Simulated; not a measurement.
SiSe2:
```xyz
6
Lattice="-3.0393 4.4121 2.9036 3.0393 -4.4121 2.9036 3.0393 4.4121 -2.9036" Properties=species:S:1:pos:R:3 pbc="T T T"
Se     1.7301     3.2436     2.9036
Se     1.3092    -1.1685     2.9036
Se     1.7301     5.5806     0.0000
Se     1.3092     1.1685     0.0000
Si     0.0000     0.0000     4.3554
Si     0.0000     0.0000     1.4518
```

Relaxed with LDA.

Q: Decompose the optical modes at the zone centre into irreducible representations, and say which are infrared and Raman allowed.

A: Point group mmm: Γ_opt = 2Ag + Au + 3B1g + B1u + 2B2g + 2B2u + 2B3g + 2B3u. Infrared: B1u, B2u, B3u. Raman: Ag, B1g, B2g, B3g.

Q: Assign frequencies (DFPT, plane-wave PAW LDA; without the LO–TO term).

A: B1g 49, Ag 79, B3u 101, B3g 106, B2g 111, B2u 114, B1g 191, Au 199, Ag 235, B2g 333, B3g 349, B1u 372, B2u 433, B3u 453, B1g 496 cm⁻¹.

Subscripts of B labels follow the axes of the standard setting.

Space group Ibam. Symmetry was held in the LDA relaxation. A crystal of weakly bound chains computed without a dispersion correction: the cell and the soft elastic constants depend strongly on that.

Potentials: the later of the program's two PAW sets.
